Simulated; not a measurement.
Mg$_{2}$SeS:
```yaml
crystal:
  lattice:
    - [4.09892, 0.00000, 0.00000]
    - [0.00000, 4.09892, 0.00000]
    - [0.00000, 0.00000, 5.78453]
  atoms:
    - { symbol: Mg, position: [0.50000, 0.00000, 0.73687] }
    - { symbol: Mg, position: [0.00000, 0.50000, 0.26313] }
    - { symbol: Se, position: [0.50000, 0.50000, 0.00000] }
    - { symbol: S, position: [0.00000, 0.00000, 0.50000] }
```

x, y and z are the axes in which the lattice vectors are written.

**Question.** Give the high-frequency dielectric tensor and the Born effective charge tensors of the independent atoms from DFPT, PBEsol (plane waves, PAW).

**Answer.** 
ε∞:
```
4.46  0.00  0.00
0.00  4.46  0.00
0.00  0.00  4.47
```
Z* of atom 1 (Mg), rows: field, columns: displacement, in e:
```
1.89  0.00  0.00
0.00  1.89  0.00
0.00  0.00  1.90
```
Z* of atom 3 (Se), rows: field, columns: displacement, in e:
```
-1.78   0.00   0.00
 0.00  -1.78   0.00
 0.00   0.00  -1.86
```
Z* of atom 4 (S), rows: field, columns: displacement, in e:
```
-2.00   0.00   0.00
 0.00  -2.00   0.00
 0.00   0.00  -1.94
```

Space group P-4m2. The first step of the workflow began from a Materials Project structure, measured or hypothetical; the Crystallography Open Database copy checked does not list it. Its standing as an ambient phase is unchecked. Symmetry was held in the PBEsol relaxation; of distortions, only those at the zone centre were tested. Scalar-relativistic: spin–orbit coupling is off unless named, which matters more the heavier the elements.

Potentials: the later of the program's two PAW sets.
